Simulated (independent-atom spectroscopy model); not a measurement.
# Electron backscattering and penetration of Ce₄Se₃O₄

Material: Ce₄Se₃O₄, density 6.401 g/cm³ (from a cell in the Crystallography Open Database). Monte Carlo simulation with 6000 electron tracks, free-atom Dirac elastic cross sections and the Joy-Luo stopping power; no straggling, secondaries or channelling.

Beam tilt 0° from the normal.

| beam (keV) | backscatter coefficient | mean exit energy / beam energy | depth holding 99 % of tracks (nm) | median deposition depth (nm) | radius holding 90 % of exits (nm) |
| --- | --- | --- | --- | --- | --- |
| 15 | 0.38 | 0.73 | 930 | 280 | 490 |
| 20 | 0.38 | 0.74 | 1500 | 440 | 800 |
| 25 | 0.39 | 0.74 | 2200 | 630 | 1200 |

Run: 2.1 s of CPU time on 1 thread of Intel(R) Xeon(R) Processor @ 2.60GHz (shared host), peak memory 0.87 GiB.
